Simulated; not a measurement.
Input and command of a calculation (plane waves; scalar-relativistic PAW potentials unless the input names others):

```yaml
crystal:
  lattice:
    - [2.7505785499, 0.0, 0.0]
    - [-1.3752892749, 2.3820708993, 0.0]
    - [0.0, 0.0, 4.7788293808]
  atoms:
    - { symbol: Zn, position: [0.0, 0.0, 0.0] }
    - { symbol: Ta, position: [0.33333333, 0.66666667, 0.5] }
basis:
  ecutwfc: 420
kpoints:
  mp_grid: { grid: [18, 18, 10] }
hamiltonian:
  xc: pbesol
  hubbard: { sites: [{ species: Ta, l: f, u_eff: 4.0 }] }
scf:
  occupations: { method: gaussian, width: 0.1 }
  max_iter: 100
output:
  forces: true
  eigenvalues: true
  stress: true
```

```bash
dft run input.yaml --threads 1 --pin off --max-ram 1331MiB --backend cpu --events-out ev --progress --plain --runs-dir out
```

Q: Will this input run?

A: The program refuses it, because of a U on a shell that isn't there (hamiltonian.hubbard: not typed → {"sites": [{"species": "Ta", "l": "f", "u_eff": 4.0}]}). Without that key it is accepted.

Abridged log:
```
Error: inconsistent input (hamiltonian.hubbard.sites[].l, hamiltonian.hubbard.sites[].shell): hamiltonian.hubbard: the Ta pseudopotential carries no l=3 pseudo-atomic shell — pick an l its table provides
```